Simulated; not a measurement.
W2CO2:
```yaml
crystal:
  lattice:
    - [3.10972, 0.00000, 0.00000]
    - [-1.55486, 2.69310, 0.00000]
    - [0.00000, 0.00000, 35.00000]
  atoms:
    - { symbol: O, position: [0.33333, 0.66667, 0.43592] }
    - { symbol: W, position: [0.66667, 0.33333, 0.46839] }
    - { symbol: C, position: [0.00000, 0.00000, 0.50000] }
    - { symbol: W, position: [0.33333, 0.66667, 0.53161] }
    - { symbol: O, position: [0.66667, 0.33333, 0.56408] }
```
Free-standing layer in the xy plane with vacuum along z and no interaction between images.

Relaxed with PBE. Special points in fractions of this cell's reciprocal vectors: Γ (0.000, 0.000, 0.000); M (0.500, 0.000, 0.000); K (0.333, 0.333, 0.000).

Task: List the band energies nearest the Fermi level at these points for PBE (plane waves, PAW).

Result: In eV from the Fermi level; about four levels below and three above (degenerate sets whole), none deeper than 8.9 eV; points with the same levels are listed once.

| k | below | above |
|---|---|---|
| Γ | -2.82 -2.82 -2.58 -2.58 -0.80 | 0.68 0.68 1.43 |
| M | -5.19 -5.18 -3.78 -3.32 -2.73 | 0.53 0.61 1.65 |
| K | -4.55 -4.55 -0.70 -0.61 -0.61 | 1.83 1.83 2.52 |

Space group P-3m1 (M2XT2 MXene (fcc sites)-type). The layer was typed in or built on a layer type; whether it exists free-standing was not checked. The PBE relaxation kept the symmetry of its start; its stability against distortions is not shown here. No spin polarisation was allowed. No Hubbard U is applied. Spin–orbit coupling is left out wherever it is not named.

Potentials: the later of the program's two PAW sets.
